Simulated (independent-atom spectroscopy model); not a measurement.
Angle-resolved photoemission from 6.1 nm C on Si

Model calculation of the angle-resolved photoelectron peak ratio of a uniform film on a substrate, with effective attenuation lengths from TPP-2M inelastic mean free paths (nominal band gaps) corrected for elastic scattering by the single-scattering albedo, Dirac-Hartree-Slater cross sections, magic-angle geometry in the dipole approximation. Angles are from the surface normal. Film C (2.06 g/cm³) on Si (2.33 g/cm³), photon energy 1486.7 eV, peaks C 1s (film) and Si 2s (substrate).

Attenuation lengths: 2.89 nm for the film peak in the film, 3.16 nm for the substrate peak in the film and 2.75 nm in the substrate.

The ratio is R = R∞·[1 − exp(−d/(L_f cos θ))]/exp(−d/(L_s cos θ)), with L_f and L_s the first two lengths and R∞ = 2.254 the ratio of the bulk signals, which holds the third.

| emission angle (°) | film/substrate ratio |
| --- | --- |
| 0 | 13.7 |
| 10 | 14.1 |
| 20 | 15.7 |
| 30 | 19.1 |
| 40 | 26.2 |
| 45 | 32.8 |
| 50 | 43.7 |
| 55 | 63.7 |
